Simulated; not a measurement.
Given:

AlNi$_{3}$:
```yaml
crystal:
  lattice:
    - [3.52631, 0.00000, 0.00000]
    - [0.00000, 3.52631, 0.00000]
    - [0.00000, 0.00000, 3.52631]
  atoms:
    - { symbol: Al, position: [0.00000, 0.00000, 0.00000] }
    - { symbol: Ni, position: [0.00000, 0.50000, 0.50000] }
    - { symbol: Ni, position: [0.50000, 0.00000, 0.50000] }
    - { symbol: Ni, position: [0.50000, 0.50000, 0.00000] }
```
The run is spin-polarised, in the one order tried: ferromagnetic.

This is the r²SCAN-relaxed structure.

Question: All from the unnamed program at the r²SCAN level (PAW), unless another level is named. Estimate the Bader charges.

Answer: Al +2.05, Ni -0.68 e.

Space group Pm-3m (Cu3Au type). The cell was relaxed with r²SCAN under the symmetry of its start. The final state is ferromagnetic, the only order run, not a proven ground state. Other orbital occupations within this spin state were not tried. For itinerant 3d metals, meta-GGAs of the SCAN family and hybrids are commonly reported to give too large moments.

Potentials: the later of the program's two PAW sets.
